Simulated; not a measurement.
GaN in space group P-6m2 (No. 187; Ga on 1a, N on 1f), DFT-PBEsol with PAW potentials, all energies at zero smearing, with the estimated change up to a 700 eV cutoff added, with one set of potentials and settings (totals compare only within such a set). Cell of 2 atoms (1 Ga, 1 N): -4121.017 eV.

| element | reference phase | E (eV/atom) |
|---|---|---|
| Ga | Cmce, 4 atoms in the cell | -3743.2073 |
| N | Pa-3, 8 atoms in the cell | -378.4910 |

Formation energy per atom, worked out: (-4121.017 − 1×(-3743.2073) − 1×(-378.4910))/2 = 0.341 eV/atom (33 kJ per mol of atoms), at 0 K, without zero-point energy or fitted corrections.

The cell is a constructed one: a structure type filled with these elements; neither database checked (COD, Materials Project) lists it. It is not the phase usual at ambient conditions (space group No. 186, 216). The cell was relaxed with PBEsol under the symmetry of its start. At this level the phase is dynamically unstable (imaginary phonons). The references are the lowest solids computed at this level, not always the standard phases (solids in place of the gases).

Potentials: the earlier of the program's two PAW sets. The files were generated under PBE; for other functionals the program regenerates the frozen cores, and for LDA and PBEsol the local potential too.
